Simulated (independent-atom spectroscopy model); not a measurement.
# Angle-resolved photoemission from 1.8 nm Pt on InP

Calculated: angle-resolved photoelectron peak ratio of a uniform film on a substrate, with effective attenuation lengths from TPP-2M inelastic mean free paths (nominal band gaps) corrected for elastic scattering by the single-scattering albedo, Dirac-Hartree-Slater cross sections, magic-angle geometry in the dipole approximation. Angles are from the surface normal. Film Pt (19.78 g/cm³) on InP (4.81 g/cm³), photon energy 1486.7 eV, peaks Pt 4d5/2 (film) and In 3d5/2 (substrate).

Attenuation lengths: 1.05 nm for the film peak in the film, 0.962 nm for the substrate peak in the film and 1.98 nm in the substrate.

The ratio is R = R∞·[1 − exp(−d/(L_f cos θ))]/exp(−d/(L_s cos θ)), with L_f and L_s the first two lengths and R∞ = 1.416 the ratio of the bulk signals, which holds the third.

```
emission angle (°)  film/substrate ratio
                 0                  7.53
                10                  7.80
                20                  8.69
                30                  10.6
                40                  14.5
                45                  18.2
                50                  24.2
                55                  35.1
```
